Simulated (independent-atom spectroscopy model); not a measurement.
Model calculation of the angle-resolved photoelectron peak ratio of a uniform film on a substrate, with effective attenuation lengths from TPP-2M inelastic mean free paths (nominal band gaps) corrected for elastic scattering by the single-scattering albedo, Dirac-Hartree-Slater cross sections, magic-angle geometry in the dipole approximation. Angles are from the surface normal. Film BaTiO₃ (5.8 g/cm³) on GaAs (5.32 g/cm³), photon energy 1486.7 eV, peaks Ba 3d5/2 (film) and Ga 2p3/2 (substrate).

Attenuation lengths: 1.20 nm for the film peak in the film, 0.730 nm for the substrate peak in the film and 0.826 nm in the substrate.

Q: The model is R = R∞·[1 − exp(−d/(L_f cos θ))]/exp(−d/(L_s cos θ)), with L_f and L_s the lengths of the film and substrate peaks in the film, and R∞ = 1.168 the ratio of the two bulk signals. How thick is the film?

| emission angle (°) | film/substrate ratio |
| --- | --- |
| 0 | 1.52 |
| 10 | 1.56 |
| 20 | 1.70 |
| 30 | 1.97 |
| 40 | 2.49 |
| 45 | 2.93 |
| 50 | 3.59 |
| 55 | 4.65 |

A: d = 0.75 nm. At normal emission 1 − exp(−d/L_f) = 0.465 and exp(−d/L_s) = 0.358, which gives R ≈ 1.52.
